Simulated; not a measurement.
RbCl (rock salt, Fm-3m), the unnamed program at the r²SCAN level (PAW): ε∞ = 2.24, cell volume 72.35 Å³. Infrared-active transverse modes:

```json
[
 {"ω_TO (cm⁻¹)": "117.5", "oscillator strength S_xx (e²/amu)": "0.05247"}
]
```

### Question
Compute the static dielectric constant.

### Answer
Each mode adds (4.921e7/V) S/ω²: 2.59. So ε0 = 4.83.

### Question
What LO frequency does the Lyddane–Sachs–Teller relation give?

### Answer
ω_LO = ω_TO √(ε0/ε∞) = 172 cm⁻¹.

Symmetry was held in the r²SCAN relaxation; phonons on a q-mesh show no instability. Spin–orbit coupling is left out wherever it is not named.

Potentials: the later of the program's two PAW sets.
